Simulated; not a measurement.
AlGeO$_{3}$:
```cif
data_AlGeO3
_chemical_formula_sum 'Al1 Ge1 O3'
_space_group_name_H-M_alt 'P4mm'
_space_group_IT_number 99
_space_group_name_Hall 'P 4 -2'
_cell_length_a 3.44081
_cell_length_b 3.44081
_cell_length_c 4.48069
_cell_angle_alpha 90.000
_cell_angle_beta 90.000
_cell_angle_gamma 90.000
loop_
_atom_site_label
_atom_site_type_symbol
_atom_site_symmetry_multiplicity
_atom_site_Wyckoff_symbol
_atom_site_fract_x
_atom_site_fract_y
_atom_site_fract_z
_atom_site_occupancy
Al1 Al 1 b 0.50000 0.50000 0.59650 1
Ge1 Ge 1 a 0.00000 0.00000 0.20610 1
O1 O 2 c 0.00000 0.50000 0.45097 1
O2 O 1 b 0.50000 0.50000 0.98567 1
```

Relaxed with r²SCAN+D4.

Tabulate the valence density and the electron localisation function along the shortest Al–O contact (1.74 Å), r²SCAN+D4 in a plane-wave PAW code.



```
distance from Al (Å)  density (e/Å³)   ELF
--------------------  --------------  ----
0.17                            0.05  0.04
0.26                            0.06  0.00
0.35                            0.08  0.01
0.44                            0.12  0.04
0.52                            0.19  0.20
0.61                            0.30  0.44
0.70                            0.44  0.68
0.78                            0.61  0.79
0.87                            0.84  0.84
0.96                            1.15  0.86
1.05                            1.56  0.87
1.13                            2.17  0.86
1.22                            3.03  0.84
1.31                            4.15  0.78
1.40                            5.41  0.69
1.48                            6.63  0.54
1.57                            7.64  0.39
```

The density is the valence pseudo-density with augmentation charge, so density and ELF within about 1 Å of a nucleus are not all-electron values.

The start of the workflow was typed in or built on a structure type; neither database checked (COD, Materials Project) lists it. Its standing as an ambient phase is unchecked. The r²SCAN+D4 relaxation kept the symmetry of its start; its stability against distortions is not shown here.

Potentials: the earlier of the program's two PAW sets. The files were generated under PBE; for other functionals the program regenerates the frozen cores, and for LDA and PBEsol the local potential too.
